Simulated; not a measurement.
A run. Input:

Input:
```yaml
crystal:
  lattice:
    - [0.0, 2.8716821651, 2.8716821651]
    - [2.8716821651, 0.0, 2.8716821651]
    - [2.8716821651, 2.8716821651, 0.0]
  atoms:
    - { symbol: Rb, position: [0.0, 0.0, 0.0] }
    - { symbol: F, position: [0.5, 0.5, 0.5] }
kpoints:
  mp_grid: { grid: [7, 7, 7] }
basis: { xc_grid: 2 }
hamiltonian:
  xc: pbe
  pseudopotentials: { kind: paw }
scf:
  occupations: { method: fixed }
output:
  optics: { e_range: [0.0, 15.0], de: 0.05, sigma: 0.1, bands: { spectra_wanted_up_to: 12 eV } }
```

Output (shortened):

```
output.optics: the spectra are integrated over the Brillouin zone by k·p interpolation around the k-points, where levels, occupations, output.optics.sigma and …
Pseudopotential: Rb, paw, valence charge 9
Pseudopotential: F, paw, valence charge 7
Functional definition: PBE
Crystal: 2 atoms, lattice volume = 47.363 Å³
Basis set: ecut = 420 eV, 941 PW (Γ), exchange–correlation on 60×60×60 points (8 copies of the dense FFT grid, shifted against one another)
Bands: 12, of which v1, the nominal top of the filled ones, is band 8 counted from 1 (7 counted from 0)
Symmetry: 48 space group operations
Space group: Fm-3m (ITA 225), of the structure as read, at distance tolerance 3.6e-5 Å
k-points: 20 of 343
SCF iter   1: F=—  HF=-4078.243591 eV  |F-HF|=—  |Δ(HF+E_count)|=         —  Δρ=3.21e-4  dr2=1.79e-5  ethr=1.77e-3  ⟨swp⟩=6.2  Hψ=1398  notcnv=0  defer=38
preconditioner: auto → none
SCF iter   2: F=—  HF=-4078.244012 eV  |F-HF|=—  |Δ(HF+E_count)|=   4.21e-4  Δρ=2.47e-4  dr2=1.64e-5  ethr=1.12e-7  ⟨swp⟩=3.2  Hψ=738  notcnv=0  defer=38
SCF iter   3: F=—  HF=-4078.244026 eV  |F-HF|=—  |Δ(HF+E_count)|=   1.38e-5  Δρ=1.11e-4  dr2=1.05e-6  ethr=1.02e-7  ⟨swp⟩=2.0  Hψ=300  notcnv=0  defer=38
SCF iter   4: F=—  HF=-4078.244058 eV  |F-HF|=—  |Δ(HF+E_count)|=   3.20e-5  Δρ=3.23e-5  dr2=2.91e-7  ethr=6.54e-9  ⟨swp⟩=2.0  Hψ=442  notcnv=0  defer=38
SCF iter   5: F=—  HF=-4078.244059 eV  |F-HF|=—  |Δ(HF+E_count)|=   1.20e-6  Δρ=8.33e-6  dr2=2.64e-8  ethr=1.82e-9  ⟨swp⟩=2.0  Hψ=362  notcnv=0  defer=38
SCF iter   6: F=—  HF=-4078.244059 eV  |F-HF|=—  |Δ(HF+E_count)|=   2.06e-9  Δρ=1.56e-6  dr2=9.07e-10  ethr=1.65e-10  ⟨swp⟩=2.4  Hψ=327  notcnv=0  defer=38
SCF iter   7: F=—  HF=-4078.244059 eV  |F-HF|=—  |Δ(HF+E_count)|=  2.14e-10  Δρ=1.88e-7  dr2=1.09e-11  ethr=5.67e-12  ⟨swp⟩=2.0  Hψ=297  notcnv=0  defer=38
SCF iter   8: F=-4078.244059 eV  HF=-4078.244059 eV  |F-HF|=1.82e-12  |Δ(HF+E_count)|=  9.09e-13  Δρ=7.15e-8  dr2=1.82e-12  ethr=1.00e-12  ⟨swp⟩=6.0  Hψ=932  notcnv=0
SCF 1 converged in 8 iterations: F = -4078.244059 eV  dr2 = 1.82e-12
NSCF: frozen V_eff on 20 k-points
Optics k sum: 0 of 20 k-points
Optics k sum: 1 of 20 k-points
Optics k sum: 2 of 20 k-points
Optics k sum: 3 of 20 k-points
Optics k sum: 4 of 20 k-points
Optics k sum: 5 of 20 k-points
Optics k sum: 6 of 20 k-points
Optics k sum: 7 of 20 k-points
Optics k sum: 8 of 20 k-points
Optics k sum: 9 of 20 k-points
Optics k sum: 10 of 20 k-points
Optics k sum: 11 of 20 k-points
Optics k sum: 12 of 20 k-points
Optics k sum: 13 of 20 k-points
Optics k sum: 14 of 20 k-points
Optics k sum: 15 of 20 k-points
Optics k sum: 16 of 20 k-points
Optics k sum: 17 of 20 k-points
Optics k sum: 18 of 20 k-points
Optics k sum: 19 of 20 k-points
Optics k sum: 20 of 20 k-points
Optics k sum: 0 of 20 k-points
Optics k sum: 1 of 20 k-points
Optics k sum: 2 of 20 k-points
Optics k sum: 3 of 20 k-points
Optics k sum: 4 of 20 k-points
Optics k sum: 5 of 20 k-points
Optics k sum: 6 of 20 k-points
Optics k sum: 7 of 20 k-points
Optics k sum: 8 of 20 k-points
Optics k sum: 9 of 20 k-points
Optics k sum: 10 of 20 k-points
Optics k sum: 11 of 20 k-points
Optics k sum: 12 of 20 k-points
Optics k sum: 13 of 20 k-points
Optics k sum: 14 of 20 k-points
Optics k sum: 15 of 20 k-points
Optics k sum: 16 of 20 k-points
Optics k sum: 17 of 20 k-points
Optics k sum: 18 of 20 k-points
Optics k sum: 19 of 20 k-points
Optics k sum: 20 of 20 k-points
NSCF: frozen V_eff on 1 k-points
NSCF: frozen V_eff on 1 k-points
NSCF: frozen V_eff on 1 k-points
NSCF: frozen V_eff on 1 k-points
output.optics: what the bands over the 20 summed would add to eps1, eps2 and the energy-loss function is held between a lower and an upper bound (8 Lanczos …
SCF converged after 8 iterations
Free energy (F): -4078.244059 eV
Harris-Foulkes:  -4078.244059 eV  (|F-HF|=1.82e-12)
Internal energy: -4078.244059 eV  (E = F + TS)
E sigma→0 (E₀):  -4078.244059 eV
Fermi energy:    1.615913 eV
--- Per-component energies (eV) ---
  E_band       = -103.071231
  E_kinetic    = 400.256798
  E_local      = -1145.003711  (includes V_loc(G=0)·N_el)
  E_nonlocal   = 246.433769
  E_hartree    = 369.519594
  E_xc         = -211.941425
  E_vxc        = -241.159588  (∫ρ·V_xc dr)
  E_paw        = -2818.205612  (= ΣΔE_a)
  E_vpaw       = -102.639787  (= ΣTr[D̂ρ^β])
  E_aug_tail   = 0.002057  (compensation charges beyond the density's cutoff)
  E_ewald      = -919.305529
  E_smearing   =  0.000000  (= −TS)
  E_closure    = 0.000000  (closes the sum)
  Σ components = -4078.244059   (vs F -4078.244059, Δ=0.00e0)
  [band-id]    e_kinetic+e_local+e_nonlocal+2·e_hartree+e_vxc+e_vpaw+e_augmentation_tail = -103.071274   (vs E_band -103.071231, Δ=-4.28e-5)
--- Band table (eV; the first three rows and the last of 20) ---
  k-point 0: bands = ["-21.6692", "-16.9496", "-5.4578", "-5.4578", "-5.4578", "1.5838", "1.5838", "1.5838", "7.1384", "11.4662", "11.4662", "11.4662"]
  k-point 1: bands = ["-21.6498", "-16.9646", "-5.5457", "-5.4666", "-5.4666", "1.4458", "1.5219", "1.5219", "7.6785", "11.1187", "11.7387", "11.7387"]
  k-point 2: bands = ["-21.6056", "-16.9990", "-5.7375", "-5.4859", "-5.4859", "1.1839", "1.3859", "1.3859", "8.8760", "10.8845", "12.3461", "12.3461"]
  k-point 19: bands = ["-21.5421", "-17.0112", "-5.9943", "-5.8876", "-5.6039", "1.2474", "1.5306", "1.5972", "10.1954", "10.9438", "11.8490", "14.0747"]
```

Cost: about 13 core-seconds (a rough figure) on shared cores.

The cell was relaxed with PBE under the symmetry of its start; phonons on a q-mesh show no instability. Scalar-relativistic: spin–orbit coupling is off unless named, which matters more the heavier the elements.

Potentials: the later of the program's two PAW sets.

The program is a plane-wave DFT code.
